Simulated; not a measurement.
RbCl:
```cif
data_ClRb
_chemical_formula_sum 'Rb1 Cl1'
_space_group_name_H-M_alt 'P 1'
_space_group_IT_number 1
_cell_length_a 4.67714
_cell_length_b 4.67714
_cell_length_c 4.67714
_cell_angle_alpha 60.000
_cell_angle_beta 60.000
_cell_angle_gamma 60.000
loop_
_space_group_symop_operation_xyz
  'x, y, z'
loop_
_atom_site_label
_atom_site_type_symbol
_atom_site_fract_x
_atom_site_fract_y
_atom_site_fract_z
_atom_site_occupancy
Rb1 Rb 0.00000 0.00000 0.00000 1
Cl1 Cl 0.50000 0.50000 0.50000 1
```

Relaxed with r²SCAN. Plane-wave PAW r²SCAN gives a gap of 5.55 eV.

Question: What gap does HSE06 give on the same cell (PAW)?

Answer: 6.25 eV, 0.69 eV more. The hybrid was solved on a coarser mesh and at special points; its gap is the smallest among all of these.

```json
[
 {"k": "Γ", "v1 r²SCAN": "0.00", "c1 r²SCAN": "5.55", "v1 HSE06": "0.00", "c1 HSE06": "6.25"},
 {"k": "X", "v1 r²SCAN": "-0.10", "c1 r²SCAN": "6.67", "v1 HSE06": "?", "c1 HSE06": "?"},
 {"k": "L", "v1 r²SCAN": "-0.32", "c1 r²SCAN": "8.16", "v1 HSE06": "?", "c1 HSE06": "?"},
 {"k": "W", "v1 r²SCAN": "-0.24", "c1 r²SCAN": "8.14", "v1 HSE06": "?", "c1 HSE06": "?"},
 {"k": "K", "v1 r²SCAN": "-0.21", "c1 r²SCAN": "7.41", "v1 HSE06": "?", "c1 HSE06": "?"}
]
```

Question: Top valence (v1) and lowest conduction level (c1) in eV from each method's valence maximum (which need not be a listed point): supply the withheld HSE06 values.

Answer: 
- L, v1 HSE06: -0.34
- L, c1 HSE06: 8.99
- X, v1 HSE06: -0.11
- X, c1 HSE06: 7.51
- K, v1 HSE06: -0.22
- K, c1 HSE06: 8.25
- W, v1 HSE06: -0.25
- W, c1 HSE06: 8.99

Cost on shared cores: the r²SCAN run (SCF on a 7×7×7 mesh, then bands and DOS) roughly 11 core-seconds, the HSE06 run (SCF on 5×5×5, then a few points) about 50 core-seconds (a rough figure); the tasks are unlike.

Space group Fm-3m (rock salt). Symmetry was held in the r²SCAN relaxation; phonons on a q-mesh show no instability. Spin–orbit coupling is left out wherever it is not named.

Potentials: the later of the program's two PAW sets.
